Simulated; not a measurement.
Is this Zn2Pd structure a true minimum?

It was reached by relaxing an invented guess, and it needn't be the stable form of this composition.

The calculation used DFT PBE, scalar-relativistic, plane waves, PAW. Plane waves to 420 eV, a k mesh through Γ of 12×12×16 on the computed 3-atom cell and Gaussian smearing (0.10 eV); no spin polarisation.

The cell below (3 atoms, space group P6/mmm (No. 191)) is relaxed within its symmetry.

```
Zn Pd
1.0
     4.26142    0.00000    0.00000
    -2.13071    3.69050    0.00000
     0.00000    0.00000    2.76121
Zn Pd
2 1
Direct
  0.33333 0.66667 0.00000
  0.66667 0.33333 0.00000
  0.00000 0.00000 0.50000
```

For the test a repeat of it with 6 atoms (edges 4.26, 4.26, 5.52 Å) was strained at random (σ = 1.5 % a component), the atoms were moved at random (σ = 0.15 Å), and all was relaxed again on a coarse 6×6×4 mesh (in the run’s order of axes) with 0.20 eV smearing, with no symmetry imposed.

Task: Is the structure stable against such a distortion?

Result: It doesn't return. The energy falls by 5 meV/atom on that mesh, the volume changes by 0.2 %, and the end has space group P-3m1 (No. 164) at a loose tolerance. Relaxed again on a 12×12×16 mesh with 0.10 eV smearing, the new structure lies 6 meV/atom below the first (mesh in the axes of the run's cell; the cell below is made exact in the group named). Space group P-3m1 (No. 164), trigonal, a = 4.251 Å, c = 2.777 Å. Around Zn lie 3 Zn at 2.52 Å, 3 Pd at 2.69 Å, 2 Zn at 2.78 Å, 3 Pd at 2.97 Å and 3 Zn at 3.31 Å; Pd is surrounded by 6 Zn at 2.69 Å, 2 Pd at 2.78 Å and 6 Zn at 2.97 Å.

```cif
data_structure
_symmetry_space_group_name_H-M 'P-3m1'
_symmetry_Int_Tables_number 164
_cell_length_a 4.2506
_cell_length_b 4.2506
_cell_length_c 2.7771
_cell_angle_alpha 90.000
_cell_angle_beta 90.000
_cell_angle_gamma 120.000
_cell_volume 43.45
loop_
_atom_site_label
_atom_site_type_symbol
_atom_site_symmetry_multiplicity
_atom_site_Wyckoff_symbol
_atom_site_fract_x
_atom_site_fract_y
_atom_site_fract_z
_atom_site_occupancy
Zn1 Zn 2 d 0.66667 0.33333 0.89938 1
Pd1 Pd 1 b 0.00000 0.00000 0.50000 1
```

Wall times, where recorded: PBE single point (6 atoms), 4.3 s; PBE cell relaxation (3 runs, 3 to 6 atoms), 34 s to 4 min each. They ran on one thread of Arm Neoverse V2. Launch command: `dft run input.yaml --threads 1 --pin off --max-ram 2560MiB --backend cpu --events-out ev --progress --plain --runs-dir out`. This isn't a like-for-like benchmark. The hosts were shared with other jobs. The program was a development build.
